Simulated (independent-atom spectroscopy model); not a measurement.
Calculated: refractive index n = 1 − δ + i β from Henke atomic scattering factors, independent atoms; the tables cover 30 eV to 30 keV.

The intended calculation: Rb₃InBr₆, density 3.35 g/cm³, photon energy 6403.8 eV.

Q: This was typed. What does the program do?

```yaml
formula: Rb6InBr3
density: 3.35   # g/cm3
photon_energy: 6403.8   # eV
```

A: It runs and returns δ = 1.463e-05, β = 1.077e-06. The atom counts were typed in reverse order, Rb₆InBr₃ for Rb₃InBr₆. The sound input gives δ = 1.465e-05 and β = 1.049e-06.
